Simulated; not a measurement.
**BaThO₃ (perovskite structure)**

The computed numbers are results of PBEsol, scalar-relativistic (no spin polarisation) in a plane-wave PAW code at 420 eV, Γ-centred 6×6×6 mesh; PAW files: the program's generated set soft_2.

```yaml
crystal:
  lattice:
    - [4.54313, 0.00000, 0.00000]
    - [0.00000, 4.54313, 0.00000]
    - [0.00000, 0.00000, 4.54313]
  atoms:
    - { symbol: Ba, position: [0.00000, 0.00000, 0.00000] }
    - { symbol: Th, position: [0.50000, 0.50000, 0.50000] }
    - { symbol: O, position: [0.00000, 0.50000, 0.50000] }
    - { symbol: O, position: [0.50000, 0.50000, 0.00000] }
    - { symbol: O, position: [0.50000, 0.00000, 0.50000] }
```

The compound is reported in the structure type of the start. The ideal cubic cell shuts out tilts of the octahedra, which such structures often take.

(1) What is the high-frequency dielectric tensor ε∞ (density-functional perturbation theory, local fields included)?

(2) Give the Born effective charges (a third of the trace, site by site).

(3) List the optical modes at the zone centre without the LO–TO term, with degeneracy and infrared intensity.

(4) Where do the optical modes lie for q → 0 along (0.00, 0.00, 1.00), with the long-range field?

Answers:

(1) 4.36 (isotropic)

(2) Ba 2.76; Th 5.04; O -2.60 e.

(3) 
| ω (cm⁻¹) | degeneracy | IR intensity ((D/Å)²/u) |
| --- | --- | --- |
| -115 | 3 | 27.82 |
| -80 | 3 | 0.00 |
| 138 | 3 | 7.33 |
| 484 | 3 | 89.83 |
Negative values stand for imaginary frequencies: the structure is unstable against them.

(4) -115 (×2), -80 (×3), 73, 138 (×2), 188, 484 (×2), 646 cm⁻¹.

An ε∞ of 4.36 means a refractive index of √ε∞ = 2.09 below the gap, far above the lattice modes.

The mean Born charge of Th is 5.04 against a formal +4. It exceeds the formal charge because moving the ion changes its mixing with the anions' p states, and electrons flow along the bond.

Semilocal functionals make the gap too small and so ε∞ somewhat too large. These numbers lack spin–orbit coupling.

A run of the PBEsol phonon calculation behind this took 50 s on 4 threads of Arm Neoverse V1, with a peak memory of 1.2 GiB. The command was `dft run input.yaml --threads 4 --pin off --max-ram 8192MiB --backend cpu --events-out ev --progress --plain --runs-dir out`. The host was shared, and the program was a development build.
